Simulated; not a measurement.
Data:

CoSi:
```
CoSi
1.0
    4.38298     0.00000     0.00000
    0.00000     4.38298     0.00000
    0.00000     0.00000     4.38298
Co Si
4 4
Direct
  0.85415   0.64585   0.35415
  0.64585   0.35415   0.85415
  0.35415   0.85415   0.64585
  0.14585   0.14585   0.14585
  0.15648   0.34352   0.65648
  0.34352   0.65648   0.15648
  0.65648   0.15648   0.34352
  0.84352   0.84352   0.84352
```

This is the r²SCAN-relaxed structure.

Question: All from r²SCAN (plane waves, PAW), unless another level is named. Give the electronic character.

Answer: metallic (no gap).

Question: And the formation energy from the elements (no fitted shifts)?

Answer: -0.48 eV/atom.

Question: What about the density of states at the Fermi level?

Answer: 0.13 states/eV per atom (mean over ±0.08 eV).

Space group P2_13. The r²SCAN relaxation kept the symmetry of its start. The run is not spin-polarised. The references are the lowest solids computed at this level, not always the standard phases.

Potentials: the later of the program's two PAW sets.
